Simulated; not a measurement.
YCu and its competing phases

Computed with DFT PBE, scalar-relativistic, plane waves, PAW. All cells share a 420 eV cutoff and Γ-centred k meshes spaced at most about 0.3 Å⁻¹ (about 0.25 or finer for metals, 2π included). No spin polarisation.

Formation energies are uncorrected and refer to the elements' standard structures at the same level.

Temperature and zero-point effects are left out.

The competitors are the elements and 4 reference phases of this chemical system (from databases or known types: YCu, YCu2, YCu3, YCu5), relaxed at the same level; other known phases may be missing.

The candidate was reached from: random cell.

```cif
data_structure
_symmetry_space_group_name_H-M 'Fm-3m'
_symmetry_Int_Tables_number 225
_cell_length_a 5.7560
_cell_length_b 5.7560
_cell_length_c 5.7560
_cell_angle_alpha 90.000
_cell_angle_beta 90.000
_cell_angle_gamma 90.000
_cell_volume 190.70
loop_
_atom_site_label
_atom_site_type_symbol
_atom_site_symmetry_multiplicity
_atom_site_Wyckoff_symbol
_atom_site_fract_x
_atom_site_fract_y
_atom_site_fract_z
_atom_site_occupancy
Y1 Y 4 b 0.50000 0.00000 0.00000 1
Cu1 Cu 4 a 0.00000 0.00000 0.00000 1
```

Problem. Where does it stand against these competitors?

Solution. Not the lowest form: another structure of the same formula lies lower. Its formation energy is -0.039 eV/atom. The lowest competing phase at this composition is this:

```tsv
phase	space group	source	share of atoms	ΔE_f (eV/atom)
YCu	Pnma (No. 62)	Materials Project	1.0000	-0.273
```

The candidate lies 0.23 eV/atom above this phase. The candidate matches no cell in the subsets of the Crystallography Open Database and the Materials Project at hand. The margin is far too high for a likely synthesis. It has the rock salt type.
